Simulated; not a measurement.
An input:

Input:
```yaml
crystal:
  lattice:
    - [5.82015961, 0.0, 0.0]
    - [-2.910079805, 5.0404060764, 0.0]
    - [0.0, 0.0, 6.8544780281]
  atoms:
    - { symbol: Si, position: [0.0, 0.4572755239, 0.3333333333] }
    - { symbol: Si, position: [0.5427244761, 0.5427244761, 0.0] }
    - { symbol: Si, position: [0.4572755239, 0.0, 0.6666666667] }
    - { symbol: S, position: [0.0608260643, 0.6885105171, 0.5940354959] }
    - { symbol: S, position: [0.3114894829, 0.3723155472, 0.2607021626] }
    - { symbol: S, position: [0.6276844528, 0.9391739357, 0.9273688292] }
    - { symbol: S, position: [0.6885105171, 0.0608260643, 0.4059645041] }
    - { symbol: S, position: [0.3723155472, 0.3114894829, 0.7392978374] }
    - { symbol: S, position: [0.9391739357, 0.6276844528, 0.0726311708] }
kpoints:
  mp_grid: { grid: [6, 6, 4] }
basis: { xc_grid: 2 }
hamiltonian:
  xc: pbe
  pseudopotentials: { paw: { folder: ./paw }, kind: paw }
scf:
  occupations: { method: gaussian, width: 0.01 }
relax:
  f_tol: 0.01
  max_steps: 60
  cell: { stress_tol: 0.008 }
output: { eigenvalues: true }
```

How many symmetry operations and irreducible k-points will the run report?

6 operations, 24 of 144 k-points.

With a cutoff of 420 eV, how many plane waves at Γ?

3923.

It took about 70 core-seconds (a rough figure) on shared server cores.

Space group P3_221. The start of the workflow was typed in or built on a structure type; neither database checked (COD, Materials Project) lists it. COD files the formula under space group No. 72, 122. Its standing as an ambient phase is unchecked. The PBE relaxation kept the symmetry of its start; whether a distortion lowers the energy is not shown.

Potentials: the earlier of the program's two PAW sets.

The program is a plane-wave DFT code.
